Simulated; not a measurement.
Input:

Input:
```yaml
crystal:
  lattice:
    - [-3.2854009197, 3.2854009197, 3.2854009197]
    - [3.2854009197, -3.2854009197, 3.2854009197]
    - [3.2854009197, 3.2854009197, -3.2854009197]
  atoms:
    - { symbol: Sb, position: [0.6926337024, 0.0, 0.0] }
    - { symbol: Sb, position: [0.0, 0.6926337024, 0.0] }
    - { symbol: Sb, position: [0.0, 0.0, 0.6926337024] }
    - { symbol: Sb, position: [0.3073662976, 0.3073662976, 0.3073662976] }
kpoints:
  mp_grid: { grid: [6, 6, 6] }
basis: { xc_grid: 2 }
hamiltonian:
  xc: lda
  pseudopotentials: { paw: { folder: ./paw }, kind: paw }
scf:
  occupations: { method: gaussian, width: 0.01 }
relax:
  f_tol: 0.002
  max_steps: 60
  cell: { stress_tol: 0.004 }
output: { eigenvalues: true }
```

Output (shortened):

```
Pseudopotential: Sb, paw, valence charge 15
Functional definition: SPW92
Crystal: 4 atoms, lattice volume = 141.849 Å³
Basis set: ecut = 420 eV, 2779 PW (Γ), exchange–correlation on 80×80×80 points (8 copies of the dense FFT grid, shifted against one another)
Bands: 36, of which v1, the nominal top of the filled ones, is band 30 counted from 1 (29 counted from 0)
Symmetry: 24 space group operations
Space group: I-43m (ITA 217), of the structure as read, at distance tolerance 5.2e-5 Å
k-points: 16 of 216 (time reversal used)
SCF iter   1: F=—  HF=-25342.360642 eV  |F-HF|=—  |Δ(HF+E_count)|=         —  Δρ=1.46e-2  dr2=5.74e-1  ethr=3.10e-3  ⟨swp⟩=8.6  Hψ=2602  notcnv=0
preconditioner: auto → Resta (q_TF=auto, 2.364 Å⁻¹)
SCF iter   2: F=—  HF=-25342.225201 eV  |F-HF|=—  |Δ(HF+E_count)|=   1.35e-1  Δρ=8.25e-3  dr2=1.69e-1  ethr=9.56e-4  ⟨swp⟩=3.0  Hψ=811  notcnv=0  defer=25
SCF iter   3: F=—  HF=-25342.177957 eV  |F-HF|=—  |Δ(HF+E_count)|=   4.72e-2  Δρ=1.14e-3  dr2=2.35e-3  ethr=2.82e-4  ⟨swp⟩=3.0  Hψ=836  notcnv=0  defer=25
SCF iter   4: F=—  HF=-25342.178304 eV  |F-HF|=—  |Δ(HF+E_count)|=   3.47e-4  Δρ=3.82e-4  dr2=3.44e-4  ethr=3.91e-6  ⟨swp⟩=3.8  Hψ=1138  notcnv=0  defer=25
SCF iter   5: F=—  HF=-25342.178301 eV  |F-HF|=—  |Δ(HF+E_count)|=   3.46e-6  Δρ=1.01e-4  dr2=1.42e-5  ethr=5.74e-7  ⟨swp⟩=2.6  Hψ=909  notcnv=0  defer=25
SCF iter   6: F=—  HF=-25342.178294 eV  |F-HF|=—  |Δ(HF+E_count)|=   6.44e-6  Δρ=3.32e-5  dr2=1.57e-6  ethr=2.36e-8  ⟨swp⟩=2.1  Hψ=1046  notcnv=0  defer=25
SCF iter   7: F=—  HF=-25342.178295 eV  |F-HF|=—  |Δ(HF+E_count)|=   6.02e-7  Δρ=6.15e-6  dr2=1.11e-7  ethr=2.61e-9  ⟨swp⟩=2.6  Hψ=891  notcnv=0  defer=25
SCF iter   8: F=-25342.178295 eV  HF=-25342.178295 eV  |F-HF|=5.09e-10  |Δ(HF+E_count)|=   1.75e-8  Δρ=1.72e-6  dr2=3.58e-9  ethr=1.67e-10  ⟨swp⟩=11.3  Hψ=2317  notcnv=0
SCF 1 converged in 8 iterations: F = -25342.178295 eV  dr2 = 3.58e-9
relax step   1: F+E_penalty+E_count = -25342.17829472 eV  Δ(F+E_penalty+E_count) = +0.000e0 eV  max|allowed force component| = 1.351e-3 eV/Å  Δτ_max = 0.0000 Å  P = +0.048 GPa  Ω = 141.849 Å³  (8 SCF iters, dr2 threshold 1.00e-7 eV, accepted)
Crystal: 4 atoms, lattice volume = 142.591 Å³
iter 1 solved again at ethr=6.02e-8 eV; its pass at ethr=3.10e-3 eV (dr2=3.61e-5 eV) is discarded
SCF iter   1: F=—  HF=-25342.178298 eV  |F-HF|=—  |Δ(HF+E_count)|=         —  Δρ=1.33e-4  dr2=1.62e-5  ethr=6.02e-8  ⟨swp⟩=3.0  Hψ=3094  notcnv=0
preconditioner: auto → Resta (q_TF=auto, 2.362 Å⁻¹)
SCF iter   2: F=—  HF=-25342.178296 eV  |F-HF|=—  |Δ(HF+E_count)|=   2.48e-6  Δρ=6.51e-5  dr2=3.73e-6  ethr=2.71e-8  ⟨swp⟩=2.0  Hψ=1056  notcnv=0
SCF iter   3: F=—  HF=-25342.178287 eV  |F-HF|=—  |Δ(HF+E_count)|=   9.06e-6  Δρ=1.25e-5  dr2=2.47e-7  ethr=6.22e-9  ⟨swp⟩=2.0  Hψ=1056  notcnv=0
SCF iter   4: F=—  HF=-25342.178287 eV  |F-HF|=—  |Δ(HF+E_count)|=   1.88e-8  Δρ=2.25e-6  dr2=1.56e-8  ethr=4.12e-10  ⟨swp⟩=2.1  Hψ=663  notcnv=0
SCF iter   5: F=-25342.178287 eV  HF=-25342.178287 eV  |F-HF|=3.82e-10  |Δ(HF+E_count)|=   1.89e-9  Δρ=8.03e-7  dr2=1.06e-9  ethr=9.67e-12  ⟨swp⟩=5.0  Hψ=1901  notcnv=0
SCF 2 converged in 5 iterations: F = -25342.178287 eV  dr2 = 1.06e-9
relax step   2: F+E_penalty+E_count = -25342.17828651 eV  Δ(F+E_penalty+E_count) = +8.200e-6 eV  max|allowed force component| = 2.717e-3 eV/Å  Δτ_max = 0.0033 Å  P = -0.030 GPa  Ω = 142.591 Å³  energy of the carried Pulay correction = -9.398e-5 eV  (5 SCF …
Crystal: 4 atoms, lattice volume = 142.425 Å³
iter 1 solved again at ethr=7.67e-9 eV; its pass at ethr=3.10e-3 eV (dr2=4.60e-6 eV) is discarded
SCF iter   1: F=—  HF=-25342.178315 eV  |F-HF|=—  |Δ(HF+E_count)|=         —  Δρ=2.79e-5  dr2=2.08e-6  ethr=7.67e-9  ⟨swp⟩=3.0  Hψ=2971  notcnv=0
preconditioner: auto → Resta (q_TF=auto, 2.362 Å⁻¹)
SCF iter   2: F=—  HF=-25342.178315 eV  |F-HF|=—  |Δ(HF+E_count)|=   4.39e-7  Δρ=1.41e-5  dr2=5.06e-7  ethr=3.46e-9  ⟨swp⟩=2.2  Hψ=674  notcnv=0
SCF iter   3: F=—  HF=-25342.178315 eV  |F-HF|=—  |Δ(HF+E_count)|=   1.14e-7  Δρ=3.35e-6  dr2=2.97e-8  ethr=8.43e-10  ⟨swp⟩=2.0  Hψ=729  notcnv=0
SCF iter   4: F=-25342.178315 eV  HF=-25342.178315 eV  |F-HF|=1.56e-10  |Δ(HF+E_count)|=   3.48e-9  Δρ=8.08e-7  dr2=1.65e-9  ethr=3.86e-12  ⟨swp⟩=3.9  Hψ=2361  notcnv=0
SCF 3 converged in 4 iterations: F = -25342.178315 eV  dr2 = 1.65e-9
relax step   3: F+E_penalty+E_count = -25342.17831461 eV  Δ(F+E_penalty+E_count) = -2.810e-5 eV  max|allowed force component| = 3.604e-3 eV/Å  Δτ_max = 0.0001 Å  P = +0.017 GPa  Ω = 142.425 Å³  energy of the carried Pulay correction = -7.307e-5 eV  (4 SCF …
Crystal: 4 atoms, lattice volume = 142.423 Å³
iter 1 solved again at ethr=5.60e-10 eV; its pass at ethr=3.10e-3 eV (dr2=3.36e-7 eV) is discarded
SCF iter   1: F=—  HF=-25342.178319 eV  |F-HF|=—  |Δ(HF+E_count)|=         —  Δρ=1.33e-5  dr2=4.05e-7  ethr=5.60e-10  ⟨swp⟩=3.0  Hψ=2645  notcnv=0
preconditioner: auto → Resta (q_TF=auto, 2.362 Å⁻¹)
SCF iter   2: F=—  HF=-25342.178319 eV  |F-HF|=—  |Δ(HF+E_count)|=   8.06e-8  Δρ=7.41e-6  dr2=1.18e-7  ethr=5.60e-10  ⟨swp⟩=2.0  Hψ=649  notcnv=0
SCF iter   3: F=—  HF=-25342.178319 eV  |F-HF|=—  |Δ(HF+E_count)|=   3.34e-8  Δρ=8.60e-7  dr2=1.12e-9  ethr=1.97e-10  ⟨swp⟩=2.0  Hψ=735  notcnv=0
SCF iter   4: F=-25342.178319 eV  HF=-25342.178319 eV  |F-HF|=7.28e-12  |Δ(HF+E_count)|=  1.09e-11  Δρ=2.75e-7  dr2=1.05e-10  ethr=1.35e-12  ⟨swp⟩=5.0  Hψ=1845  notcnv=0
SCF 4 converged in 4 iterations: F = -25342.178319 eV  dr2 = 1.05e-10
relax step   4: F+E_penalty+E_count = -25342.17831934 eV  Δ(F+E_penalty+E_count) = -4.729e-6 eV  max|allowed force component| = 1.820e-4 eV/Å  Δτ_max = 0.0003 Å  P = +0.000 GPa  Ω = 142.423 Å³  energy of the carried Pulay correction = -7.283e-5 eV  (4 SCF …
Crystal: 4 atoms, lattice volume = 142.423 Å³
iter 1 solved again at ethr=5.88e-7 eV; its pass at ethr=3.10e-3 eV (dr2=3.53e-4 eV) is discarded
SCF iter   1: F=—  HF=-25342.178400 eV  |F-HF|=—  |Δ(HF+E_count)|=         —  Δρ=4.68e-6  dr2=7.77e-9  ethr=5.88e-7  ⟨swp⟩=3.0  Hψ=4047  notcnv=0
preconditioner: auto → Resta (q_TF=auto, 2.362 Å⁻¹)
SCF iter   2: F=—  HF=-25342.178394 eV  |F-HF|=—  |Δ(HF+E_count)|=   5.47e-6  Δρ=2.69e-6  dr2=5.50e-9  ethr=1.29e-11  ⟨swp⟩=4.0  Hψ=1644  notcnv=0
SCF iter   3: F=—  HF=-25342.178394 eV  |F-HF|=—  |Δ(HF+E_count)|=   1.16e-9  Δρ=1.22e-6  dr2=7.87e-10  ethr=9.17e-12  ⟨swp⟩=2.5  Hψ=1063  notcnv=0
SCF iter   4: F=—  HF=-25342.178394 eV  |F-HF|=—  |Δ(HF+E_count)|=  1.64e-10  Δρ=1.56e-7  dr2=2.44e-11  ethr=1.31e-12  ⟨swp⟩=2.0  Hψ=1047  notcnv=0
SCF iter   5: F=—  HF=-25342.178394 eV  |F-HF|=—  |Δ(HF+E_count)|=    0.00e0  Δρ=2.39e-8  dr2=6.75e-13  ethr=4.06e-14 (applied; sched 1.00e-12)  ⟨swp⟩=2.0  Hψ=723  notcnv=0
SCF iter   6: F=-25342.178394 eV  HF=-25342.178394 eV  |F-HF|=1.46e-11  |Δ(HF+E_count)|=  7.28e-12  Δρ=4.51e-9  dr2=3.79e-14  ethr=1.00e-12  ⟨swp⟩=5.0  Hψ=2195  notcnv=0
SCF 5 converged in 6 iterations: F = -25342.178394 eV  dr2 = 3.79e-14
relax step   5: F+E_penalty+E_count = -25342.17839448 eV  Δ(F+E_penalty+E_count) = -7.514e-5 eV  max|allowed force component| = 1.659e-4 eV/Å  Δτ_max = 0.0000 Å  P = +0.000 GPa  Ω = 142.423 Å³  stress off target by 2.75e-4 GPa  SCF on the basis re-selected at …
basis re-selected at this cell: Δ(F+E_penalty+E_count) = -7.514e-5 eV, ΔP = +0.000 GPa vs the last step
the relaxation is at rest under the 24 symmetry operations that the run kept from its start: a minimum is not shown …
SCF converged after 6 iterations
Stability not checked: this state was not tested for a lower state beside it, because too few of the mixer's solves of this state at the end of the SCF gave a …
Free energy (F): -25342.178394 eV
Harris-Foulkes:  -25342.178394 eV  (|F-HF|=1.46e-11)
Internal energy: -25342.178394 eV  (E = F + TS)
E sigma→0 (E₀):  -25342.178394 eV
Fermi energy:    7.114663 eV
--- Per-component energies (eV) ---
  E_band       = -805.165181
  E_kinetic    = 655.233625
  E_local      = -7421.033635  (includes V_loc(G=0)·N_el)
  E_nonlocal   = 1574.024805
  E_hartree    = 3092.237938
  E_xc         = -394.604259
  E_vxc        = -365.243072  (∫ρ·V_xc dr)
  E_paw        = -17576.985434  (= ΣΔE_a)
  E_vpaw       = -1432.623278  (= ΣTr[D̂ρ^β])
  E_aug_tail   = 0.000489  (compensation charges beyond the density's cutoff)
  E_ewald      = -5273.287169
  E_core_change = 2.235243  (= ΣΔE_core)
  E_smearing   =  0.000000  (= −TS)
  E_closure    =  0.000000  (closes the sum)
  Σ components = -25342.178394   (vs F -25342.178394, Δ=0.00e0)
  [band-id]    e_kinetic+e_local+e_nonlocal+2·e_hartree+e_vxc+e_vpaw+e_augmentation_tail = -805.165189   (vs E_band -805.165181, Δ=-7.95e-6)
--- Forces (eV/Å), atoms counted from 1 ---
  atom   1  Sb     0.00016591    -0.00016591    -0.00016591
  atom   2  Sb    -0.00016591     0.00016591    -0.00016591
  atom   3  Sb    -0.00016591    -0.00016591     0.00016591
  atom   4  Sb     0.00016591     0.00016591     0.00016591
  max |Σ_I F_I| component: 2.02e-16 eV/Å
--- Stress (GPa, compression-positive) ---
        0.000275       0.000000       0.000000
        0.000000       0.000275       0.000000
        0.000000       0.000000       0.000275
  P = ⅓ Tr σ = 0.0003 GPa (0.003 kbar)
--- Band table (eV; the first three rows and the last of 16) ---
  k-point 0: bands = ["-21.5113", "-21.4529", "-21.4529", "-21.4529", "-21.4464", "-21.4464", "-21.3397", "-21.3397", "-21.3397", "-21.2960", "-21.2960", "-21.2959", "-21.2959", "-21.2959", "-21.2907", "-21.2907", "-21.2907", "-21.2357", "-21.2357", …
  k-point 1: bands = ["-21.5136", "-21.4540", "-21.4530", "-21.4523", "-21.4464", "-21.4464", "-21.3401", "-21.3391", "-21.3381", "-21.2983", "-21.2974", "-21.2962", "-21.2942", "-21.2942", "-21.2920", "-21.2907", "-21.2905", "-21.2351", "-21.2345", …
  k-point 2: bands = ["-21.5182", "-21.4561", "-21.4530", "-21.4509", "-21.4466", "-21.4466", "-21.3408", "-21.3380", "-21.3364", "-21.3013", "-21.2996", "-21.2966", "-21.2950", "-21.2924", "-21.2909", "-21.2905", "-21.2898", "-21.2340", "-21.2322", …
  k-point 15: bands = ["-21.5285", "-21.4534", "-21.4534", "-21.4534", "-21.4472", "-21.4472", "-21.3377", "-21.3377", "-21.3377", "-21.3019", "-21.3019", "-21.3019", "-21.2947", "-21.2947", "-21.2947", "-21.2849", "-21.2849", "-21.2274", "-21.2274", …
--- Relaxed structure (4 steps of the walk, 4 accepted, 1 SCFs on fresh bases) ---
  F+E_penalty+E_count = -25342.17839448 eV   max|allowed force component| = 1.659e-4 eV/Å   (the final SCF, on the basis selected at the relaxed cell)
  cell:  # Å, volume = 142.4233 Å³
    - [-3.289831725482376, 3.289831725482376, 3.289831725482376]
    - [3.289831725482376, -3.289831725482376, 3.289831725482376]
    - [3.289831725482376, 3.289831725482376, -3.289831725482376]
  atoms:
    - { symbol: Sb, position: [0.6931222160769165, 0.0, 0.0] }
    - { symbol: Sb, position: [0.0, 0.6931222160769165, 0.0] }
    - { symbol: Sb, position: [0.0, 0.0, 0.6931222160769165] }
    - { symbol: Sb, position: [0.30687778392308374, 0.30687778392308374, 0.30687778392308374] }
```

Cost: roughly 50 core-seconds on shared cores.

The start of the workflow was typed in or built on a structure type; neither database checked (COD, Materials Project) lists it. It is not the phase usual at ambient conditions (space group No. 166). Symmetry was held in the LDA relaxation; its stability against distortions is not shown here. A crystal of weakly bound molecules computed without a dispersion correction: the cell and the soft elastic constants depend strongly on that. Spin–orbit coupling is left out wherever it is not named.

Potentials: the earlier of the program's two PAW sets. The files were generated under PBE; for other functionals the program regenerates the frozen cores, and for LDA and PBEsol the local potential too.

The program is a plane-wave DFT code.
